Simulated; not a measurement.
MnO:
```
MnO
1.0
    3.15813     0.00000     0.00000
    0.00000     4.29104     0.00000
    0.00000     0.00000     6.11270
Mn O
4 4
Cartesian
  0.00000   2.14552   3.95464
  1.57906   0.00000   2.15806
  0.00000   2.14552   0.89829
  1.57906   0.00000   5.21440
  1.57906   2.14552   5.42706
  0.00000   0.00000   0.68564
  0.00000   0.00000   3.74197
  1.57906   2.14552   2.37072
```
The run started spin-polarised and ended antiferromagnetic, with Mn atoms 1 and 2 antiparallel to Mn atoms 3 and 4.

Cartesian axes are those of the cell as given.

### Question
Give the high-frequency dielectric tensor and the Born effective charge tensors of the independent atoms from DFPT, DFT-PBEsol with PAW potentials.

### Answer

ε∞:
```
9.52  0.00  0.00
0.00  8.29  0.00
0.00  0.00  9.15
```
Z* of atom 1 (Mn), rows: field, columns: displacement, in e:
```
2.83  0.00  0.00
0.00  2.71  0.00
0.00  0.00  2.40
```
Z* of atom 5 (O), rows: field, columns: displacement, in e:
```
-2.83   0.00   0.00
 0.00  -2.71   0.00
 0.00   0.00  -2.40
```

Space group Pmmn. The workflow started from a Materials Project entry (that database holds measured and hypothetical structures alike); the Crystallography Open Database copy checked does not list it. It is not the phase usual at ambient conditions (space group No. 225). The PBEsol relaxation kept the symmetry of its start, as lowered by the spin order; of distortions, only those at the zone centre were tested, and one mode there is weakly imaginary (42i cm⁻¹). Spin order of the final state: antiferromagnetic, chosen from 5 collinear starts compared on coarse meshes (ties went to the first, and starts can fall back to one state), not a proven ground state. No Hubbard U is applied.

Potentials: the later of the program's two PAW sets.
